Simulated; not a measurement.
Al₂ZnTe₄:
```
Al2ZnTe4
1.0
   -2.98095     2.98095     5.88809
    2.98095    -2.98095     5.88809
    2.98095     2.98095    -5.88809
Al Zn Te
2 1 4
Direct
  0.25000   0.75000   0.50000
  0.50000   0.50000   0.00000
  0.00000   0.00000   0.00000
  0.63237   0.13404   0.03484
  0.86596   0.90081   0.49833
  0.09919   0.59753   0.96516
  0.40247   0.36763   0.50167
```

Relaxed with PBEsol. Special points in fractions of this cell's reciprocal vectors: Γ (0.000, 0.000, 0.000); X (0.000, 0.000, 0.500); P (0.250, 0.250, 0.250); N (0.000, 0.500, 0.000); M (0.500, 0.500, -0.500); S (0.314, 0.686, -0.314); S0 (-0.314, 0.314, 0.314); R (-0.128, 0.128, 0.500); G (0.500, 0.500, -0.128).

Task: List the band energies nearest the valence-band maximum at these points for the unnamed program at the PBEsol level (PAW).

Result: In eV from the valence-band maximum; about four levels below and three above (degenerate sets whole), none deeper than 8.9 eV; points with the same levels are listed once.

```
k                        below           above
-  ---------------------------  --------------
Γ  -1.97 -1.97 -0.10 0.00 0.00  1.69 1.96 2.27
X      -1.04 -0.60 -0.53 -0.32  1.67 2.17 3.05
P      -1.02 -0.99 -0.60 -0.49  2.49 2.52 2.58
N      -1.75 -1.37 -1.13 -0.52  3.08 3.18 3.25
M      -1.43 -1.43 -0.91 -0.91  1.56 1.89 1.89
S      -1.69 -1.45 -0.77 -0.52  2.15 2.88 3.21
R      -1.11 -0.79 -0.67 -0.56  2.01 2.49 3.53
```

Space group I-4. The workflow started from a Materials Project entry (that database holds measured and hypothetical structures alike); the Crystallography Open Database files this formula in space group No. 82, but the cells were not matched. Whether it is the stable phase at ambient conditions was not checked. The cell was relaxed with PBEsol under the symmetry of its start; its stability against distortions is not shown here. Scalar-relativistic: spin–orbit coupling is off unless named, which matters more the heavier the elements.

Potentials: the later of the program's two PAW sets.
